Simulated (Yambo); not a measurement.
Material: K₂Se (anti-fluorite, space group Fm-3m, No. 225); a = 5.380 Å, b = 5.380 Å, c = 5.380 Å, α = 60.00°, β = 60.00°, γ = 60.00° (3 atoms in the cell). Cell and atoms were relaxed with PBEsol from Materials Project entry mp-8426, within its symmetry.

With norm-conserving PBE (stringent potentials; Quantum ESPRESSO, 104 Ry, without SOC), the gap between the mesh's edge points (X → Γ) is 2.220 eV.

Q: By how much does one-shot G0W0 (Yambo; 2×2×2 Γ-centred k mesh, bands 10 to 309 and a 12 Ry block in the screening, 309 bands in G with the Bruneval-Gonze terminator, plasmon pole fitted at 27.2 eV) open this gap, and what gap results?

A: The correction is 1.512 eV, giving 3.733 eV, 1.7 times the PBE value.  Nearest settings tried, and what they do to the gap: 165 bands in G: -6 meV; 165 bands in W, 165 bands in G: -58 meV; 7 Ry block (283 vectors against 537): -58 meV. Not varied: mesh. So the settings aren't converged at that level. The k mesh is coarse. Spin-orbit splittings are left out.
